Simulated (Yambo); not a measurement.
Data:

```
Sr2TiO4
1.0
   -1.94812     1.94812     6.29719
    1.94812    -1.94812     6.29719
    1.94812     1.94812    -6.29719
O Ti Sr
4 1 2
Direct
  0.84198   0.84198   0.00000
  0.15802   0.15802   0.00000
  0.50000   0.00000   0.50000
  0.00000   0.50000   0.50000
  0.00000   0.00000   0.00000
  0.64535   0.64535   0.00000
  0.35465   0.35465   0.00000
```

Workflow: norm-conserving LDA (Quantum ESPRESSO, 84 Ry, scalar-relativistic), then G0W0 in Yambo (4×4×4 Γ-centred k mesh, bands 2 to 113 and a 6 Ry block in the screening, 113 bands in G with the Bruneval-Gonze terminator, plasmon pole fitted at 27.2 eV).

Problem. Give the LDA and G0W0 gaps between the band edges found on this mesh, and say where the edges lie.

Solution. Edges: X → Γ. LDA: 1.96 eV; G0W0: 3.95 eV. Convergence of the G0W0 settings was not tested. 

Geometry of the Materials Project entry, not relaxed at this level.
